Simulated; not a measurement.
## How far is this W4N from the hull?

These are results of DFT PBE, scalar-relativistic, plane waves, PAW, not measurements. All cells share a 420 eV cutoff and Γ-centred k meshes spaced at most about 0.3 Å⁻¹ (about 0.25 or finer for metals, 2π included). No spin polarisation.

Formation energies are uncorrected and refer to the elements' standard structures at the same level (N₂ as a molecule).

All energies are static (0 K, no zero-point motion). These runs have no spin–orbit coupling, which can matter for W.

The competitors are the elements and 4 reference phases of this chemical system (from databases or known types: W2N3, W3N4, WN, WN2), relaxed at the same level; other known phases may be missing.

The candidate was reached from: a relaxed cell, shaken at random and relaxed again.

```cif
data_structure
_symmetry_space_group_name_H-M 'P 1'
_symmetry_Int_Tables_number 1
_cell_length_a 5.1358
_cell_length_b 5.1358
_cell_length_c 7.7240
_cell_angle_alpha 113.241
_cell_angle_beta 113.241
_cell_angle_gamma 49.257
_cell_volume 139.06
loop_
_atom_site_label
_atom_site_type_symbol
_atom_site_fract_x
_atom_site_fract_y
_atom_site_fract_z
_atom_site_occupancy
W1 W 0.35838 0.35838 0.57687 1
W2 W 0.13760 0.13760 0.18340 1
W3 W 0.89472 0.89472 0.30291 1
W4 W 0.86240 0.86240 0.81660 1
W5 W 0.10528 0.10528 0.69709 1
W6 W 0.62276 0.62276 0.95738 1
W7 W 0.64162 0.64162 0.42313 1
W8 W 0.37724 0.37724 0.04262 1
N1 N 0.60776 0.60776 0.67875 1
N2 N 0.39224 0.39224 0.32126 1
```

Question: Where does it stand against these competitors?

Answer: Not stable. Its formation energy is 0.010 eV/atom. The lowest competing mixture at this composition is this:

```json
{"phase": "W", "space group": "-", "source": "element", "share of atoms": "0.6667", "ΔE_f (eV/atom)": "0.000"}
{"phase": "W2N3", "space group": "Cm (No. 8)", "source": "Materials Project", "share of atoms": "0.3333", "ΔE_f (eV/atom)": "-0.440"}
```

The mixture lies at -0.147 eV/atom, and the candidate lies 157 meV/atom above it (156 meV/atom from unrounded values). The candidate matches no cell in the subsets of the Crystallography Open Database and the Materials Project at hand. It is metastable at best. Whether it is a true minimum wasn't tested by phonons.
